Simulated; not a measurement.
Energy ranking of ScTiN2 structures

Method: DFT PBE, scalar-relativistic, plane waves, PAW. Settings: cutoff 420 eV, Γ-centred meshes spaced at most about 0.3 Å⁻¹, and about 0.25 Å⁻¹ or finer for metals (2π included), Gaussian smearing. Spin is collinear in cells that carry moments; the others ran without spin or lost their moments.

The zero of energy is the elements' standard structures at the same level (N₂ as a molecule); no fitted shifts are applied.

Temperature and zero-point effects are left out. The comparison covers the computed candidates alone. The magnetic state reached may not be the lowest.

Invented guesses were relaxed alike, and ends that match in structure, energy and magnetic state were merged. ΔE counts from the first row. Coordination counts N atoms around Sc and Ti (those within 1.25 times the shortest such distance or 1.15 times the sum of covalent radii, 1.27 where that leaves under three; the shortest distance is added where it exceeds 1.18 times the sum of covalent radii). The ends were matched against large subsets of the Crystallography Open Database and the Materials Project, so a missing match doesn't prove that a structure is unreported.

```csv
#,reached from,type and space group,atoms,Å³/atom,coordination,ΔE (meV/atom),gap on mesh (eV),moments,in databases,checks
1,LiNdSe2 type (P4/mmm),P4/mmm (No. 123),4,10.4,"Sc 6, Ti 6",0,0.00,none,no match,no imaginary mode at Γ (other wave vectors untested)
2,CaCuO2 type (P4/mmm),P4/mmm (No. 123),4,11.7,"Sc 8, Ti 4",609,0.00,none,no match,-
3,TbAgSn2 type (P4/mmm),P4/mmm (No. 123),4,10.0,"Sc 8, Ti 8",1027,0.00,none,no match,-
4,NbInSe2 type (P-6m2),P-6m2 (No. 187),4,14.0,"Sc 6, Ti 2",1114,0.00,none,no match,-
5,CsNbN2 type (Fd-3m),Fd-3m (No. 227),8,19.0,"Sc 12 from 3.5 Å, Ti 4",1835,0.00,none,no match,-
6,random cell,P6/mmm (No. 191),4,23.1,"Sc 2, Ti 2",2438,0.00,"parallel, 0.2 μB",no match,-
7,random cell,P4/mmm (No. 123),4,24.9,"Sc 2, Ti 2",2526,0.00,none,no match,-
```

The lowest: Space group P4/mmm (No. 123), tetragonal, a = 3.095 Å, c = 4.356 Å. Around Sc lie 6 N at 2.18–2.19 Å, 8 Ti at 3.09 Å and 4 Sc at 3.10 Å; Ti has 6 N at 2.18–2.19 Å, 8 Sc at 3.09 Å and 4 Ti at 3.10 Å; N on its first site has 2 Ti at 2.18 Å and 4 Sc at 2.19 Å; N on its second site is surrounded by 2 Sc at 2.18 Å and 4 Ti at 2.19 Å. Its energy over the elements is −1.78 eV/atom. A negative formation energy is needed for stability but isn't enough: competing phases decide. An observed structure of this formula, if there is one, may be missing.

```
CELL_PARAMETERS angstrom
3.09522 0.00000 0.00000
0.00000 3.09522 0.00000
0.00000 0.00000 4.35641
ATOMIC_POSITIONS crystal
Sc 0.50000 0.50000 0.50000
Ti 0.00000 0.00000 0.00000
N 0.00000 0.00000 0.50000
N 0.50000 0.50000 0.00000
```

The second: Space group P4/mmm (No. 123), tetragonal, a = 3.926 Å, c = 3.043 Å. Sc is surrounded by 8 N at 2.48 Å, 2 Sc at 3.04 Å and 8 Ti at 3.17 Å; Ti has 4 N at 1.96 Å, 2 Ti at 3.04 Å and 8 Sc at 3.17 Å; N has 2 Ti at 1.96 Å and 4 Sc at 2.48 Å. Counting N atoms around Sc and Ti, the first has Sc 6, Ti 6 and the second has Sc 8, Ti 4. Cells relaxed within their symmetry can be saddle points. Some candidate types were left out of the draw beforehand, so a known form may be missing.
